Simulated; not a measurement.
LaSF:
```xyz
6
Lattice="4.0569 0.0000 0.0000 0.0000 4.0569 0.0000 0.0000 0.0000 7.0264" Properties=species:S:1:pos:R:3 pbc="T T T"
La     0.0000     2.0284     5.3988
La     2.0284     0.0000     1.6276
S      2.0284     0.0000     4.5640
S      0.0000     2.0284     2.4624
F      2.0284     2.0284     0.0000
F      0.0000     0.0000     0.0000
```

Relaxed with PBE.

**Question.** Which orbitals make up the states near the band edges in PBE in a plane-wave PAW code?

**Answer.** Top 1 eV of the valence band: S 3p 79 %, La 5d 10 %. Bottom 1 eV of the conduction band: La 5d 57 %, La 4f 33 %. Projections are on Löwdin-orthogonalised atomic valence shells; empty p or d shells of many metals are not among them.

**Question.** Tabulate the density of states.

**Answer.** States/eV per cell of 6 atoms, in 0.25 eV bins, energy from the valence-band maximum.

```tsv
E (eV)	total	La 4f	F 2p	S 3p
-7.85	0.00	0.00	0.00	0.00
-7.60	0.00	0.00	0.00	0.00
-7.35	0.00	0.00	0.00	0.00
-7.10	0.00	0.00	0.00	0.00
-6.85	0.00	0.00	0.00	0.00
-6.60	0.00	0.00	0.00	0.00
-6.35	0.00	0.00	0.00	0.00
-6.10	0.00	0.00	0.00	0.00
-5.85	0.00	0.00	0.00	0.00
-5.60	1.23	0.01	0.96	0.05
-5.35	8.24	0.07	6.75	0.19
-5.10	11.61	0.14	9.77	0.25
-4.85	9.91	0.11	8.66	0.17
-4.60	5.78	0.06	5.20	0.07
-4.35	5.37	0.06	4.95	0.06
-4.10	5.87	0.07	5.50	0.05
-3.85	0.00	0.00	0.00	0.00
-3.60	0.00	0.00	0.00	0.00
-3.35	0.00	0.00	0.00	0.00
-3.10	0.00	0.00	0.00	0.00
-2.85	0.00	0.00	0.00	0.00
-2.60	0.41	0.00	0.01	0.29
-2.35	6.17	0.08	0.32	4.26
-2.10	6.14	0.12	0.33	4.27
-1.85	2.11	0.06	0.09	1.53
-1.60	4.01	0.12	0.13	2.92
-1.35	5.56	0.18	0.18	4.04
-1.10	7.58	0.23	0.31	5.49
-0.85	5.27	0.22	0.16	4.10
-0.60	6.13	0.27	0.14	4.90
-0.35	3.64	0.22	0.10	2.92
-0.10	0.98	0.06	0.04	0.81
0.15	0.00	0.00	0.00	0.00
0.40	0.00	0.00	0.00	0.00
0.65	0.00	0.00	0.00	0.00
0.90	0.00	0.00	0.00	0.00
1.15	0.00	0.00	0.00	0.00
1.40	0.00	0.00	0.00	0.00
1.65	0.09	0.01	0.00	0.00
1.90	0.27	0.06	0.00	0.01
2.15	0.44	0.15	0.01	0.01
2.40	0.74	0.32	0.01	0.02
2.65	1.54	0.90	0.01	0.02
2.90	5.15	4.19	0.03	0.04
3.15	36.26	34.42	0.13	0.12
```

Space group P4/nmm. The workflow started from a Materials Project entry (that database holds measured and hypothetical structures alike); the Crystallography Open Database files this formula in space group No. 129, but the cells were not matched. Its standing as an ambient phase is unchecked. The cell was relaxed with PBE under the symmetry of its start; its stability against distortions is not shown here. Scalar-relativistic: spin–orbit coupling is off unless named, which matters more the heavier the elements.

Potentials: the earlier of the program's two PAW sets.
